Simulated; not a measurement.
Input:

GaN:
```cif
data_Ga2N2
_chemical_formula_sum 'Ga2 N2'
_space_group_name_H-M_alt 'P63/mmc'
_space_group_IT_number 194
_space_group_name_Hall '-P 6c 2c'
_cell_length_a 2.95817
_cell_length_b 2.95817
_cell_length_c 5.03307
_cell_angle_alpha 90.000
_cell_angle_beta 90.000
_cell_angle_gamma 120.000
loop_
_atom_site_label
_atom_site_type_symbol
_atom_site_symmetry_multiplicity
_atom_site_Wyckoff_symbol
_atom_site_fract_x
_atom_site_fract_y
_atom_site_fract_z
_atom_site_occupancy
Ga1 Ga 2 a 0.00000 0.00000 0.00000 1
N1 N 2 c 0.33333 0.66667 0.25000 1
```

This is the HSE06-relaxed structure.

All from HSE06 (plane waves, PAW), unless another level is named. Predict the Bader charges.

Ga +1.73, N -1.73 e.

Space group P6_3/mmc (NiAs type). The cell is a constructed one: a structure type filled with these elements; the Crystallography Open Database copy checked does not list it. It is not the phase usual at ambient conditions (space group No. 186, 216). The cell was relaxed with HSE06 under the symmetry of its start; whether a distortion lowers the energy is not shown.

Potentials: the later of the program's two PAW sets.
